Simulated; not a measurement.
YOF:
```cif
data_F6O6Y6
_chemical_formula_sum 'Y6 O6 F6'
_space_group_name_H-M_alt 'R-3m :H'
_space_group_IT_number 166
_space_group_name_Hall '-R 3 2"'
_cell_length_a 3.79120
_cell_length_b 3.79120
_cell_length_c 18.93204
_cell_angle_alpha 90.000
_cell_angle_beta 90.000
_cell_angle_gamma 120.000
loop_
_atom_site_label
_atom_site_type_symbol
_atom_site_symmetry_multiplicity
_atom_site_Wyckoff_symbol
_atom_site_fract_x
_atom_site_fract_y
_atom_site_fract_z
_atom_site_occupancy
Y1 Y 6 c 0.00000 0.00000 0.25891 1
O1 O 6 c 0.00000 0.00000 0.37837 1
F1 F 6 c 0.00000 0.00000 0.13014 1
```
(The calculation used a cell of 6 atoms; values per cell refer to that cell.)

Relaxed at zero pressure with plane-wave PAW HSE06.

Q: The volume is raised by 3 % and shape and atoms relax at that volume. What pressure results, and how do the axes share the change?

A: -3.9 GPa; a 0.9 %, b 0.9 %, c 1.2 %; the energy rises by 5 meV/atom.

Q: The gap sampled on the k-mesh is 6.65 eV before. And after?

A: 6.59 eV.

Q: Give the new structure.

A: 
Space group R-3m, hexagonal axes (No. 166); a = b = 3.8243 Å, c = 19.1642 Å, α = β = 90.00°, γ = 120.00°

```json
[
 {"atom": "Y", "site": "6c", "symmetry": "3m", "x": "0.0000", "y": "0.0000", "z": "0.2594"},
 {"atom": "O", "site": "6c", "symmetry": "3m", "x": "0.0000", "y": "0.0000", "z": "0.3780"},
 {"atom": "F", "site": "6c", "symmetry": "3m", "x": "0.0000", "y": "0.0000", "z": "0.1297"}
]
```

The phase is kept; no other phase was compared at this pressure.

The workflow started from a Materials Project entry (that database holds measured and hypothetical structures alike); the Crystallography Open Database files this formula in space group No. 166, but the cells were not matched. Whether it is the stable phase at ambient conditions was not checked. The cell was relaxed with HSE06 under the symmetry of its start; whether a distortion lowers the energy is not shown. No spin polarisation was allowed. Scalar-relativistic: spin–orbit coupling is off unless named, which matters more the heavier the elements.

Potentials: the later of the program's two PAW sets.
